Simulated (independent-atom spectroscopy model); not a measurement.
## X-ray reflectivity of GaP / SiC

Simulated: specular X-ray reflectivity by Parratt recursion with Névot-Croce roughness and Henke factors; no beam divergence or background; θ is the grazing angle of incidence, not 2θ. Photon energy 8047.8 eV; layers from the top.

| layer | density (g/cm³) | thickness (nm) | roughness of its top (nm) |
| --- | --- | --- | --- |
| GaP | 4.02 | 3.73 | 0.33 |
| SiC | 3.21 | substrate | 0.12 |

(θ (°), log₁₀ R): (0.100, -0.01), (0.150, -0.01), (0.200, -0.02), (0.250, -0.06), (0.300, -0.90), (0.350, -1.32), (0.400, -1.62), (0.450, -1.86), (0.500, -2.06), (0.550, -2.24), (0.600, -2.41), (0.650, -2.56), (0.700, -2.71), (0.750, -2.85), (0.800, -2.99), (0.850, -3.13), (0.900, -3.27), (0.950, -3.40), (1.000, -3.53), (1.050, -3.65), (1.100, -3.77), (1.150, -3.88), (1.200, -3.98), (1.250, -4.06), (1.300, -4.14), (1.350, -4.20), (1.400, -4.26), (1.450, -4.31), (1.500, -4.35), (1.550, -4.40), (1.600, -4.44), (1.650, -4.49), (1.700, -4.54), (1.750, -4.60), (1.800, -4.66), (1.850, -4.72), (1.900, -4.79), (1.950, -4.87), (2.000, -4.95), (2.050, -5.04), (2.100, -5.13), (2.150, -5.23), (2.200, -5.33), (2.250, -5.42), (2.300, -5.52), (2.350, -5.60), (2.400, -5.67), (2.450, -5.73), (2.500, -5.77), (2.550, -5.80)

The reflectivity stays below one half from 0.3° on. Away from its ends the grid shows no minima deeper than 0.02 in log₁₀ R, and log₁₀ R is -5.8 at 2.55°.
